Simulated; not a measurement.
Mo2CO2:
```
CELL_PARAMETERS angstrom
      2.91055     0.00000     0.00000
     -1.45528     2.52061     0.00000
      0.00000     0.00000    37.00000
ATOMIC_POSITIONS crystal
  O  0.33333 0.66667 0.43092
  Mo 0.66667 0.33333 0.46283
  C  0.00000 0.00000 0.50049
  Mo 0.33333 0.66667 0.53635
  O  0.00000 0.00000 0.56908
```
Free-standing layer in the xy plane with vacuum along z and no interaction between images.

Relaxed with PBE.

Decompose the optical modes at Γ and say which are infrared and Raman allowed.

Point group 3m: 4A1 + 4E. Infrared: A1, E. Raman: A1, E.

Assign frequencies (DFPT, PBE in a plane-wave PAW code).

E 115, A1 216, E 355, E 433, E 548, A1 585, A1 646, A1 724 cm⁻¹.

Space group P3m1 (M2XT2 MXene (mixed sites)-type). The layer was typed in or built on a layer type; whether it exists free-standing was not checked. The PBE relaxation kept the symmetry of its start; its stability against distortions is not shown here. The run is not spin-polarised. No Hubbard U is applied. As this level gives no gap, phonon frequencies hold no LO–TO term and depend on the k-mesh and smearing (Fermi–Dirac, 0.1 eV here).

Potentials: the later of the program's two PAW sets.
